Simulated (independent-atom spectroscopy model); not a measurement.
Calculated: refractive index n = 1 − δ + i β from Henke atomic scattering factors, independent atoms; the tables cover 30 eV to 30 keV.

The intended calculation: MgTi₂Nb₂Pb₅O₁₅, density 7.707 g/cm³, photon energy 929.7 eV.

Question: This was typed. What does the program do?

```yaml
formula: Mg15Ti5Nb2Pb2O
density: 7.707   # g/cm3
photon_energy: 929.7   # eV
```

Answer: It runs and returns δ = 1.315e-03, β = 3.933e-04. The atom counts were typed in reverse order, Mg₁₅Ti₅Nb₂Pb₂O for MgTi₂Nb₂Pb₅O₁₅. The sound input gives δ = 1.139e-03 and β = 5.051e-04.
